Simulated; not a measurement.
Frames from the relaxation of a relaxed ScF3 cell, doubled along one cell vector, shaken by Gaussian noise of σ = 0.08 Å a coordinate, as extended XYZ (Å, eV, eV/Å, GPa with compression positive). Method: PBEsol (plane waves to 420 eV, PAW, scalar-relativistic). Γ-centred k-mesh 7×7×4 on the run's cell (coarser than for final values), Fermi–Dirac smearing 0.05 eV.

```xyz
8
Lattice="3.3177 0.0000 0.0000 0.0000 3.3177 0.0000 0.0000 0.0000 6.6354" Properties=species:S:1:pos:R:3:forces:R:3 pbc="T T T" step=1 free_energy=-9033.530 pressure=7.1 accepted=T
F      1.5217     1.5525    -0.0352    0.6008    0.3564   -0.8042
F      1.6169     1.6644     3.4191    0.9531    0.3332   -1.7915
F      0.1177     1.7586     1.6531   -1.9562    0.3192   -0.5387
F      0.0235     1.7043     4.7697   -0.4844   -0.3248    2.4178
F      1.6307     0.0774     1.6894    1.2397   -0.4772   -0.3227
F      1.7103     0.0284     4.9349   -0.0577   -0.3646    1.4074
Sc    -0.0342     0.0763    -0.0849    0.0830    0.2912    3.1819
Sc    -0.1698    -0.0864     3.4772   -0.3782   -0.1335   -3.5501
8
Lattice="3.4246 0.0000 0.0004 0.0000 3.8270 -0.0002 0.0007 -0.0005 7.5147" Properties=species:S:1:pos:R:3:forces:R:3 pbc="T T T" step=31 free_energy=-9039.401 pressure=1.2 accepted=T
F      2.5413     1.2624     0.2603   -0.0002   -0.0003   -0.0041
F      0.8281     2.2400     3.0827    0.0000   -0.0012    0.0005
F      0.8290     3.0838     0.6914    0.0000    0.0012   -0.0015
F     -0.8848     1.1705     4.9209    0.0000    0.0008    0.0013
F      2.5406     0.3265     2.5299    0.0000   -0.0020    0.0026
F      0.8274    -0.6511     5.3526    0.0002    0.0004    0.0039
Sc     0.8289     1.1477     1.2819   -0.0005    0.0005   -0.0005
Sc    -0.8848    -0.7657     4.3308    0.0004    0.0007   -0.0023
8
Lattice="3.4271 0.0000 0.0003 0.0000 3.8394 -0.0008 0.0005 -0.0016 7.9480" Properties=species:S:1:pos:R:3:forces:R:3 pbc="T T T" step=43 free_energy=-9039.421 pressure=0.2 accepted=F
F      2.5425     1.2599     0.4155    0.0001    0.0093   -0.0558
F      0.8287     2.2498     3.2414    0.0001   -0.0042   -0.0027
F      0.8289     3.0935     0.8449    0.0001    0.0018   -0.0366
F     -0.8849     1.1751     5.0902   -0.0001    0.0038    0.0388
F      2.5424     0.3308     2.6959   -0.0001   -0.0051   -0.0184
F      0.8286    -0.6575     5.5205   -0.0001    0.0073    0.0545
Sc     0.8289     1.1516     1.4342   -0.0001   -0.0052    0.1014
Sc    -0.8849    -0.7671     4.5010    0.0001   -0.0077   -0.0812
```

The path has 48 moves and ends in Pmn2₁ (No. 31), 0.74 eV/atom below its start. Free energies are of the whole cell and compare only within this code, potentials and settings.  No spin polarisation in the result. Without a van der Waals term the distances between weakly bound units are poorly fixed.

The end of the path is a generated cell of ScF3: the first start was made by placing the elements on the sites of a structure type, and the end was not matched to a known phase here, so it may be hypothetical.
